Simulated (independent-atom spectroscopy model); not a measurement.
# X-ray reflectivity of Fe / SiO₂ / GaAs

Simulated: specular X-ray reflectivity by Parratt recursion with Névot-Croce roughness and Henke factors; no beam divergence or background; θ is the grazing angle of incidence, not 2θ. Photon energy 8047.8 eV; layers from the top.

```csv
layer,density (g/cm³),thickness (nm),roughness of its top (nm)
Fe,6.92,25.8,0.39
SiO₂,1.98,3.22,0.95
GaAs,5.32,substrate,0.84
```

| θ (°) | log₁₀ R |
| --- | --- |
| 0.08 | -0.03 |
| 0.11 | -0.04 |
| 0.14 | -0.05 |
| 0.17 | -0.06 |
| 0.2 | -0.07 |
| 0.23 | -0.09 |
| 0.26 | -0.12 |
| 0.29 | -0.15 |
| 0.32 | -0.21 |
| 0.35 | -0.32 |
| 0.38 | -0.64 |
| 0.41 | -1.05 |
| 0.44 | -0.96 |
| 0.47 | -1.24 |
| 0.5 | -1.92 |
| 0.53 | -1.62 |
| 0.56 | -1.46 |
| 0.59 | -1.72 |
| 0.62 | -2.46 |
| 0.65 | -2.31 |
| 0.68 | -1.93 |
| 0.71 | -1.98 |
| 0.74 | -2.39 |
| 0.77 | -3.07 |
| 0.8 | -2.59 |
| 0.83 | -2.35 |
| 0.86 | -2.45 |
| 0.89 | -2.85 |
| 0.92 | -3.29 |
| 0.95 | -2.95 |
| 0.98 | -2.77 |
| 1.01 | -2.86 |
| 1.04 | -3.16 |
| 1.07 | -3.43 |
| 1.1 | -3.30 |
| 1.13 | -3.18 |
| 1.16 | -3.24 |
| 1.19 | -3.41 |
| 1.22 | -3.56 |
| 1.25 | -3.57 |

The reflectivity stays below one half from 0.35° on. Away from its ends the grid shows 6 minima deeper than 0.02 in log₁₀ R, and log₁₀ R is -3.6 at 1.25°.
